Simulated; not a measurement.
Zn₃N₂:
```xyz
40
Lattice="-4.9191 4.9191 4.9191 4.9191 -4.9191 4.9191 4.9191 4.9191 -4.9191" Properties=species:S:1:pos:R:3 pbc="T T T"
Zn    -0.9858     1.4702     1.2633
Zn     5.9048     3.4489     3.6558
Zn     0.9858     3.4489     1.2633
Zn     3.9333     1.4702     3.6558
Zn     3.9333     3.4489    -1.2633
Zn     0.9858     1.4702     6.1824
Zn     5.9048     1.4702    -1.2633
Zn    -0.9858     3.4489     6.1824
Zn     1.2633    -0.9858     1.4702
Zn     3.6558     5.9048     3.4489
Zn     1.2633     0.9858     3.4489
Zn     3.6558     3.9333     1.4702
Zn    -1.2633     3.9333     3.4489
Zn     6.1824     0.9858     1.4702
Zn    -1.2633     5.9048     1.4702
Zn     6.1824    -0.9858     3.4489
Zn     1.4702     1.2633    -0.9858
Zn     3.4489     3.6558     5.9048
Zn     3.4489     1.2633     0.9858
Zn     1.4702     3.6558     3.9333
Zn     3.4489    -1.2633     3.9333
Zn     1.4702     6.1824     0.9858
Zn     1.4702    -1.2633     5.9048
Zn     3.4489     6.1824    -0.9858
N      0.0000     2.4595     4.7381
N      4.9191     2.4595     0.1810
N      0.0000     7.3786     0.1810
N      4.9191    -2.4595     4.7381
N      4.7381     0.0000     2.4595
N      0.1810     4.9191     2.4595
N      0.1810     0.0000     7.3786
N      4.7381     4.9191    -2.4595
N      2.4595     4.7381     0.0000
N      2.4595     0.1810     4.9191
N      7.3786     0.1810     0.0000
N     -2.4595     4.7381     4.9191
N     -2.4595     2.4595     2.4595
N      2.4595     2.4595     2.4595
N      2.4595     2.4595    -2.4595
N      2.4595    -2.4595     2.4595
```

Relaxed with PBE. Special points in fractions of this cell's reciprocal vectors: Γ (0.000, 0.000, 0.000); H (0.500, -0.500, 0.500); N (0.000, 0.000, 0.500); P (0.250, 0.250, 0.250).

**Question.** List the band energies nearest the Fermi level at these points for PBE in a plane-wave PAW code.

**Answer.** In eV from the Fermi level; about four levels below and three above (degenerate sets whole), none deeper than 8.9 eV; points with the same levels are listed once.

| k | below | above |
|---|---|---|
| Γ | -0.33 -0.04 -0.04 -0.04 | 2.12 2.12 2.74 |
| H | -0.71 -0.71 -0.71 -0.64 -0.64 | 2.46 2.46 2.46 |
| N | -0.76 -0.76 -0.21 -0.21 | 1.94 1.94 3.00 3.00 |
| P | -0.41 -0.41 -0.41 -0.41 | 2.05 2.05 2.05 2.05 |

Space group Ia-3 (anti-bixbyite). The cell was relaxed with PBE under the symmetry of its start. Zn₃N₂ is really a semiconductor; PBE closes its gap and makes it a semimetal, whose Fermi level is unsure by some 0.05 eV on such meshes.

Potentials: the later of the program's two PAW sets.
